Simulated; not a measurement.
Data:

MnCuAs:
```xyz
6
Lattice="3.5759 0.0000 0.0000 0.0000 3.5759 0.0000 0.0000 0.0000 6.3217" Properties=species:S:1:pos:R:3 pbc="T T T"
Mn     0.0000     0.0000     0.9413
Mn     1.7879     1.7879     5.3805
Cu     0.0000     1.7879     3.1609
Cu     1.7879     0.0000     3.1609
As     0.0000     0.0000     4.9039
As     1.7879     1.7879     1.4179
```
The run is spin-polarised.

This is the PBEsol-relaxed structure.

**Question.** All from DFT-PBEsol with PAW potentials, unless another level is named. Predict the magnetic order.

**Answer.** antiferromagnetic.

Space group P4/nmm. The first step of the workflow began from a Materials Project structure, measured or hypothetical; the Crystallography Open Database copy checked does not list it. Its standing as an ambient phase is unchecked. Symmetry was held in the PBEsol relaxation, as lowered by the spin order; whether a distortion lowers the energy is not shown. The final state is antiferromagnetic, chosen from 5 collinear starts compared on coarse meshes (ties went to the first, and starts can fall back to one state), not a proven ground state.

Potentials: the later of the program's two PAW sets.
